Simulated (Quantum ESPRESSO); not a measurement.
```
CELL_PARAMETERS angstrom
      5.56825     0.00000     0.00000
     -2.78413     4.82225     0.00000
      0.00000     0.00000     6.79288
ATOMIC_POSITIONS crystal
  Na 0.00000 0.00000 0.50000
  Na 0.00000 0.00000 0.00000
  S  0.33333 0.66667 0.29577
  S  0.66667 0.33333 0.70423
  O  0.18601 0.81399 0.24436
  O  0.81399 0.18601 0.75564
  O  0.18601 0.37202 0.24436
  O  0.81399 0.62798 0.75564
  O  0.62798 0.81399 0.24436
  O  0.37202 0.18601 0.75564
  F  0.33333 0.66667 0.52939
  F  0.66667 0.33333 0.47061
```
The cell was made here from a computed Materials Project entry: S3 and its equivalents moved by 0.04 Å along (0.00, 0.00, 1.00), space group kept. The parent is NaSO3F in P-3m1; whether this form has been observed was not checked. Stability against distortions was not tested.

A lattice sum over point charges, one formal value an element (Na +1, S +6, O -2, F -1), with no Sternheimer factor, costs far less than a self-consistent run. Taken along the main axis of each site's self-consistent tensor, it gives:

```csv
site,"V along that axis, point charges (a.u.)"
Na1 (atom 1),-0.062
Na2 (atom 2),-0.033
"S (atoms 3, 4)",0.160
"O (atoms 5, 6, 7, 8, 9, 10)",0.515
"F (atoms 11, 12)",0.366
```

Task: How do the values of the PAW reconstruction of the field gradient on a scalar-relativistic PBE ground state (a modified build of Quantum ESPRESSO, JTH datasets) compare?

Result: 
```
site  Vzz, PAW (a.u.)  PAW over point charges
----  ---------------  ----------------------
Na1            -0.065                     1.1
Na2            -0.025                     0.8
S               0.988                     6.2
O               1.416                     2.7
F               2.420                     6.6
```
  Cores are frozen. Against all-electron runs on small test molecules, this scheme's |Vzz| missed by −3 % on S, −2 to +6 % on O, −6 to +4 % (−29 % in KF) on F. Na had no test against all-electron runs.
